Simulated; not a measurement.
**AuCu3-type Mg3Pa**

The computed numbers are results of PBE+U (U_eff = 1 eV on Pa 5f), scalar-relativistic (collinear spin) in a plane-wave PAW code at 420 eV, Γ-centred 6×6×6 mesh, 0.05 eV Gaussian smearing. The datasets are the program's generated set soft_2.

```yaml
crystal:
  lattice:
    - [4.69329, 0.00000, 0.00000]
    - [0.00000, 4.69329, 0.00000]
    - [0.00000, 0.00000, 4.69329]
  atoms:
    - { symbol: Pa, position: [0.00000, 0.00000, 0.00000] }
    - { symbol: Mg, position: [0.00000, 0.50000, 0.50000] }
    - { symbol: Mg, position: [0.50000, 0.50000, 0.00000] }
    - { symbol: Mg, position: [0.50000, 0.00000, 0.50000] }
```

The structure was built from a prototype; whether the compound forms in it isn't claimed.

Magnetic state: ferromagnetic, site spin moments Pa 1.34; Mg 0.10 μB.

The pressure at this geometry is -0.3 GPa.

Which orbitals carry the states at the Fermi level, and how many states are there?

Within 0.1 eV of it: Pa 6d 68 %, Pa 5f 26 % (shares among the projected shells; no valence p shell of Pa is among them). The density of states at the Fermi level is about 4.5 states/eV per cell, averaged over 0.3 eV.

Density of states (tetrahedra, averaged over 0.5 eV; states/eV per cell of 4 atoms; energy in eV from the Fermi level; projections on Löwdin-orthogonalised atomic orbitals, summed over sites):

| E | total | Pa 5f up | Mg 3s | Pa 6d up | Pa 6d down | Pa 7s |
| --- | --- | --- | --- | --- | --- | --- |
| -6.10 | 0.0 | 0.0 | 0.0 | 0.0 | 0.0 | 0.0 |
| -5.60 | 0.2 | 0.0 | 0.1 | 0.0 | 0.0 | 0.1 |
| -5.10 | 0.5 | 0.0 | 0.3 | 0.0 | 0.0 | 0.2 |
| -4.60 | 0.7 | 0.0 | 0.4 | 0.0 | 0.0 | 0.2 |
| -4.10 | 1.0 | 0.0 | 0.6 | 0.1 | 0.1 | 0.2 |
| -3.60 | 1.4 | 0.0 | 0.8 | 0.2 | 0.2 | 0.1 |
| -3.10 | 1.3 | 0.0 | 0.6 | 0.2 | 0.2 | 0.2 |
| -2.60 | 1.7 | 0.0 | 0.7 | 0.4 | 0.2 | 0.4 |
| -2.10 | 1.7 | 0.0 | 0.7 | 0.4 | 0.3 | 0.1 |
| -1.60 | 2.7 | 0.1 | 1.0 | 0.8 | 0.5 | 0.1 |
| -1.10 | 3.0 | 0.4 | 0.5 | 0.9 | 0.7 | 0.2 |
| -0.60 | 4.5 | 1.6 | 0.2 | 1.2 | 0.9 | 0.2 |
| -0.10 | 4.5 | 0.7 | 0.2 | 1.4 | 1.2 | 0.1 |
| 0.40 | 6.5 | 3.7 | 0.1 | 0.4 | 1.1 | 0.1 |
| 0.90 | 12.3 | 6.9 | 0.1 | 0.7 | 0.4 | 0.1 |

With a Hubbard U or exact exchange the result depends on the state in which the open shell ends, and a lower one can't be excluded. Spin–orbit coupling, which matters for such heavy elements, is left out. Site moments are of spin, integrated over atomic spheres. The moments were started parallel, and the real magnetic order may be another.

Cost: of two timed runs behind this (inputs of 4 atoms), the shorter needed 13 s of wall time and the longer 52 s, on 2 threads (processor not recorded). For example: PBE+U single point, 13 s. The program was a development build.
